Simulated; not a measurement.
Ca3PN (anti-perovskite)

```xyz
5
Lattice="4.6993 0.0000 0.0000 0.0000 4.6993 0.0000 0.0000 0.0000 4.6993" Properties=species:S:1:pos:R:3 pbc="T T T"
Ca     2.3496     0.0000     2.3496
Ca     0.0000     2.3496     2.3496
Ca     2.3496     2.3496     0.0000
P      0.0000     0.0000     0.0000
N      2.3496     2.3496     2.3496
```

E(V) scan at fixed shape, V₀ the volume above. Symmetry pins the atoms to their sites.

Calculation: r2SCAN (plane waves to 500 eV, PAW, scalar-relativistic). k mesh 7×7×7 (Γ-centred), Fermi-Dirac smearing 0.05 eV. The energy includes the smearing's −TS. Compression counts positive. Ca3PN was relaxed with its symmetry unable to fall. The zero of ΔE is the relaxed starting cell.

```json
[
 {"V (Å³/atom)": "18.680", "ΔE (meV/atom)": "52.9"},
 {"V (Å³/atom)": "19.199", "ΔE (meV/atom)": "28.4"},
 {"V (Å³/atom)": "19.717", "ΔE (meV/atom)": "withheld"},
 {"V (Å³/atom)": "20.236", "ΔE (meV/atom)": "2.9"},
 {"V (Å³/atom)": "20.755", "ΔE (meV/atom)": "0.0"},
 {"V (Å³/atom)": "21.274", "ΔE (meV/atom)": "2.7"},
 {"V (Å³/atom)": "21.793", "ΔE (meV/atom)": "10.3"},
 {"V (Å³/atom)": "22.312", "ΔE (meV/atom)": "22.2"},
 {"V (Å³/atom)": "22.831", "ΔE (meV/atom)": "37.9"}
]
```

### Question
Fit a third-order Birch-Murnaghan form (E₀, V₀, B₀, B₀′ free) to the given rows and predict ΔE at V = 19.717.

### Answer
Least squares on the 8 given rows: ΔE = E₀ + (9V₀B₀/16)·y²·[2 + (B₀′ − 4)y], y = (V₀/V)^(2/3) − 1, with V₀ = 20.753 Å³/atom, B₀ = 68.56 GPa (160.2 GPa = 1 eV/Å³; the term in eV is multiplied by 1000), B₀′ = 4.07, E₀ = 0.02 meV/atom; root-mean-square residual 0.01 meV/atom. At 19.717 the fit gives 12.1 meV/atom; the calculation gives 12.1 meV/atom, the same to the digits shown. For the pressure the fit gives 3.90 GPa against the computed 3.90 GPa.

(A scan under strain: stresses follow from slopes of the energy per volume, elastic moduli from its curvatures.)
